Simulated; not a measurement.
The relaxed structure here is a generated cell of InP: the first start was made by placing the elements on the sites of a structure type, and the end was not matched to a known phase here, so it may be hypothetical. Known forms of InP include space group No. 216.

A relaxed structure of InP. Space group P4/mmm (No. 123). Calculation: r2SCAN (plane waves to 500 eV, PAW, scalar-relativistic).

```cif
data_In2P2
_chemical_formula_sum 'In2 P2'
_space_group_name_H-M_alt 'P 1'
_space_group_IT_number 1
_cell_length_a 3.70455
_cell_length_b 3.70455
_cell_length_c 6.72212
_cell_angle_alpha 90.000
_cell_angle_beta 90.000
_cell_angle_gamma 90.000
loop_
_space_group_symop_operation_xyz
  'x, y, z'
loop_
_atom_site_label
_atom_site_type_symbol
_atom_site_fract_x
_atom_site_fract_y
_atom_site_fract_z
_atom_site_occupancy
In1 In 0.00000 0.00000 0.71258 1
In2 In 0.00000 0.00000 0.28742 1
P1 P 0.50000 0.50000 0.83835 1
P2 P 0.50000 0.50000 0.16165 1
```

* **Volume per atom**: 23.06 Å³
* **Band gap**: no gap (metallic)
* **Density of states at the Fermi level**: about 0.25 states/eV/atom (0.05 eV Fermi–Dirac broadening, 13×13×7 k-mesh)
* **Shortest distances**: P–P 2.17 Å; In–P 2.75 Å; In–In 2.86 Å
* **k-mesh**: 13×13×7

Band energies at high-symmetry points (eV from the Fermi level; labels of this space group; no spin-orbit coupling), from −5 eV up to 1.6 eV:

```json
[
 {"point": "Γ", "energies": "-2.57 -2.57 -0.91 -0.35 -0.35 -0.24 0.66"},
 {"point": "X", "energies": "-4.85 -2.88 -1.36 1.17"},
 {"point": "M", "energies": "-4.73 -3.34 -3.29 -3.29 -1.80 0.11"},
 {"point": "Z", "energies": "-3.98 -2.43 -2.43 -0.68 -0.68 -0.15"},
 {"point": "R", "energies": "-4.18 -1.35 -0.59 0.79 1.10"},
 {"point": "A", "energies": "-4.29 -3.86 -3.86 -3.29 -2.94"}
]
```

No spin polarisation in the result.

The run could not lose the symmetry of its start: the end is stationary, and may be a saddle point rather than a minimum.

It was reached from a disturbed copy of a P4/mmm (No. 123) cell, against which it lies -0.27 eV/atom.
